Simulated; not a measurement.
**ZnSe: computed property card**

ZnSe:
Space group Fm-3m (No. 225); a = b = c = 5.213 Å, α = β = γ = 90.00°

| atom | site | symmetry | x | y | z |
|---|---|---|---|---|---|
| Zn | 4a | m-3m | 0.0000 | 0.0000 | 0.0000 |
| Se | 4b | m-3m | 0.5000 | 0.5000 | 0.5000 |
(The calculation used a cell of 2 atoms; values per cell refer to that cell.)

Space group Fm-3m (No. 225), rock salt; conventional cell a = 5.2135 Å, b = 5.2135 Å, c = 5.2135 Å, α = 90.00°, β = 90.00°, γ = 90.00°.

Method: DFT-LDA with PAW potentials. The cell and atoms are relaxed at this level. Other levels are named where they apply.

**Cell and energy**

```yaml
volume_per_atom: 17.71 Å³
density: 6.77 g/cm³
Formation energy from the elements (no fitted shifts): -0.41 eV/atom
```

**Electronic structure**

```yaml
electronic_character: metallic (no gap)
Density of states at the Fermi level: 0.36 states/eV per atom (mean over ±0.08 eV)
```

**Mechanics**

```yaml
Bulk modulus (Birch–Murnaghan fit): 89.5 GPa
Pressure derivative B′: 4.6
Elastic constants (relaxed ions, GPa): C11 = 151, C12 = 58.9, C44 = 40.6
mechanical_stability: stable (all eigenvalues of C positive)
hill_bulk_and_shear_moduli: 89.6 and 42.7 GPa
Young's modulus: 111 GPa
Poisson's ratio: 0.29
debye_temperature_from_the_elastic_constants: 320 K
```

**Phonons**

```yaml
highest_zone_centre_frequency: 11.5 meV
zone_centre_stability: no imaginary mode at Γ
```

This is a known high-pressure phase of the composition, computed here at zero pressure and temperature. The LDA relaxation kept the symmetry of its start. As this level gives no gap, shear constants depend on the k-mesh and smearing (Fermi–Dirac, 0.1 eV here). As this level gives no gap, phonon frequencies hold no LO–TO term and depend on the k-mesh and smearing (Fermi–Dirac, 0.1 eV here). The references are the lowest solids computed at this level, not always the standard phases. Spin–orbit coupling is left out wherever it is not named.

Potentials: the later of the program's two PAW sets.
